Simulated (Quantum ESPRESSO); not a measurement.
Field gradients of ScTa(PbO$_{3}$)$_{2}$ from PBE PAW (JTH datasets; density from pw.x of a modified build of Quantum ESPRESSO, gradients reconstructed from it by a script). The input of pw.x:

```
&CONTROL
  calculation = 'scf'
  prefix = 'x'
  pseudo_dir = './pseudo'
  outdir = './out'
  tprnfor = .true.
/
&SYSTEM
  ibrav = 0
  nat = 10
  ntyp = 4
  ecutwfc = 45
  ecutrho = 180
  occupations = 'fixed'
  nbnd = 48
/
&ELECTRONS
  conv_thr = 1e-11
/
ATOMIC_SPECIES
Sc 44.956 Sc.GGA_PBE-JTH.UPF
Ta 180.948 Ta.GGA_PBE-JTH.UPF
Pb 207.200 Pb.GGA_PBE-JTH.UPF
O 15.999 O.GGA_PBE-JTH.UPF
CELL_PARAMETERS angstrom
    0.000000000000     4.146307550000     4.023149900000
    4.146307550000     0.000000000000     4.023149900000
    4.146307550000     4.146307550000     0.000000000000
ATOMIC_POSITIONS crystal
Sc     0.000000000000     0.000000000000     0.000000000000
Ta     0.500000000000     0.500000000000     0.500000000000
Pb     0.250000000000     0.250000000000     0.250000000000
Pb     0.750000000000     0.750000000000     0.750000000000
O      0.255055925400     0.255055925400     0.744944074600
O      0.744944074600     0.744944074600     0.255055925400
O      0.742712436000     0.257287564000     0.257287564000
O      0.257287564000     0.742712436000     0.742712436000
O      0.257287564000     0.742712436000     0.257287564000
O      0.742712436000     0.257287564000     0.742712436000
K_POINTS automatic
5 5 5 0 0 0
```
The cell was made here from a computed Materials Project entry: strained by -2 % along the cube axis and by +1 % across it, atoms relaxed (PBE without dispersion, pw.x of Quantum ESPRESSO, symmetry kept). The parent is ScTa(PbO3)2 in Fm-3m; whether this form has been observed was not checked. Stability against distortions was not tested. The run has no spin polarisation.

Vzz is the sum of three terms, each taken along its main axis: the smooth valence density, the ions (nucleus and frozen core) with the augmentation charges of all other spheres, and the all-electron minus smooth density in the atom's own sphere. The split hangs on the datasets.  Cores are frozen. Against all-electron runs on small test molecules, this scheme's |Vzz| missed by −11 % on Sc, −2 to +6 % on O. Ta, Pb had no test against all-electron runs. Spin–orbit coupling is left out, a limit on Ta, Pb.

```csv
site,smooth valence density,ions and other spheres,own sphere,Vzz (a.u.)
Sc (atom 1),-0.047,0.048,…,…
Ta (atom 2),-0.034,0.031,…,…
"Pb (atoms 3, 4)",0.003,-0.004,…,…
"O1 (atoms 5, 6)",-0.527,0.494,…,…
"O2 (atoms 7, 8, 9, 10)",-0.465,0.446,…,…
```

### Question
Some entries are withheld; supply them.

### Answer

- Sc (atom 1), own sphere: -0.334
- Sc (atom 1), Vzz (a.u.): -0.333
- Ta (atom 2), own sphere: -1.214
- Ta (atom 2), Vzz (a.u.): -1.218
- Pb (atoms 3, 4), own sphere: -0.160
- Pb (atoms 3, 4), Vzz (a.u.): -0.160
- O1 (atoms 5, 6), own sphere: -0.183
- O1 (atoms 5, 6), Vzz (a.u.): -0.216
- O2 (atoms 7, 8, 9, 10), own sphere: -0.104
- O2 (atoms 7, 8, 9, 10), Vzz (a.u.): -0.123
